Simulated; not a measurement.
GaN (CsCl type, space group No. 221), a = b = c = 2.7026 Å, α = β = γ = 90.00°.

Relaxed with PBEsol.

Q: Decompose the optical modes at the zone centre into irreducible representations, and say which are infrared and Raman allowed.

A: Point group m-3m: Γ_opt = T1u. Infrared: T1u. Raman: none.

Q: Assign frequencies (DFPT, DFT-PBEsol with PAW potentials).

A: T1u 258i cm⁻¹.

Space group Pm-3m (CsCl type). A made-up cell: these elements were put on the sites of a structure type; neither database checked (COD, Materials Project) lists it. It is not the phase usual at ambient conditions (space group No. 186, 216). Symmetry was held in the PBEsol relaxation. At this level the phase is dynamically unstable (imaginary phonons). As this level gives no gap, phonon frequencies hold no LO–TO term and depend on the k-mesh and smearing (Fermi–Dirac, 0.1 eV here).

Potentials: the earlier of the program's two PAW sets. The files were generated under PBE; for other functionals the program regenerates the frozen cores, and for LDA and PBEsol the local potential too.
